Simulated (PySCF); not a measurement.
A molecule or ion has these computed properties:

* **orbital gap (PBE/def2-TZVP, PySCF; gas phase, geometry B3LYP-D3(BJ)/def2-SVP)**: 3.67 eV
* **mean static polarisability (PBE/def2-TZVP, PySCF; gas phase, geometry B3LYP-D3(BJ)/def2-SVP)**: 47.7 bohr³
* **highest occupied level (PBE/def2-TZVP, PySCF; gas phase, geometry B3LYP-D3(BJ)/def2-SVP)**: -13.68 eV
* **highest occupied level (r2SCAN/def2-TZVP, PySCF; gas phase, geometry B3LYP-D3(BJ)/def2-SVP)**: -14.00 eV
* **orbital gap (r2SCAN/def2-TZVP, PySCF; gas phase, geometry B3LYP-D3(BJ)/def2-SVP)**: 4.16 eV
* **mean static polarisability (r2SCAN/def2-TZVP, PySCF; gas phase, geometry B3LYP-D3(BJ)/def2-SVP)**: 46.6 bohr³

Task: To which candidate do these values belong?
A. C3H6Cl+ (singlet cation, SMILES C[C+](C)Cl)
B. C2H6BNO2Si (SMILES N[SiH2]C#CB(O)O)
C. CH3F3O3Si (SMILES O[Si](O)(O)C(F)(F)F)
D. C4H7BF2 (SMILES FB1CCC[C@H]1F)

Result: A, C3H6Cl+ (singlet cation, SMILES C[C+](C)Cl). Its positive charge pulls the levels far down. The others are neutral and differ: CH3F3O3Si (SMILES O[Si](O)(O)C(F)(F)F) has orbital gap 6.84 eV (PBE/def2-TZVP, PySCF; gas phase, geometry PBE0-D3(BJ)/def2-SVP) and highest occupied level -7.45 eV (PBE/def2-TZVP, PySCF; gas phase, geometry PBE0-D3(BJ)/def2-SVP); C2H6BNO2Si (SMILES N[SiH2]C#CB(O)O) has highest occupied level -6.22 eV (PBE/def2-TZVP, PySCF; gas phase, geometry ωB97X-D3(BJ)/def2-SVP) and orbital gap 4.38 eV (PBE/def2-TZVP, PySCF; gas phase, geometry ωB97X-D3(BJ)/def2-SVP); C4H7BF2 (SMILES FB1CCC[C@H]1F) has highest occupied level -6.61 eV (PBE/def2-TZVP, PySCF; gas phase, geometry PBE-D3(BJ)/def2-SVP) and orbital gap 4.75 eV (PBE/def2-TZVP, PySCF; gas phase, geometry PBE-D3(BJ)/def2-SVP).
